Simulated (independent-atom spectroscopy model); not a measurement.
## Ag: electron backscattering and penetration

Material: Ag, density 10.5 g/cm³ (nominal value). Monte Carlo simulation with 6000 electron tracks, free-atom Dirac elastic cross sections and the Joy-Luo stopping power; no straggling, secondaries or channelling.

Beam tilt 45° from the normal.

| beam (keV) | backscatter coefficient | mean exit energy / beam energy | depth holding 99 % of tracks (nm) | median deposition depth (nm) | radius holding 90 % of exits (nm) |
| --- | --- | --- | --- | --- | --- |
| 5 | 0.47 | 0.75 | 94 | 26 | 54 |
| 7 | 0.48 | 0.76 | 160 | 44 | 90 |
| 30 | 0.50 | 0.78 | 1600 | 450 | 940 |

Run: 1.1 s of CPU time on 1 thread of Intel(R) Xeon(R) Processor @ 2.60GHz (shared host), peak memory 0.87 GiB.
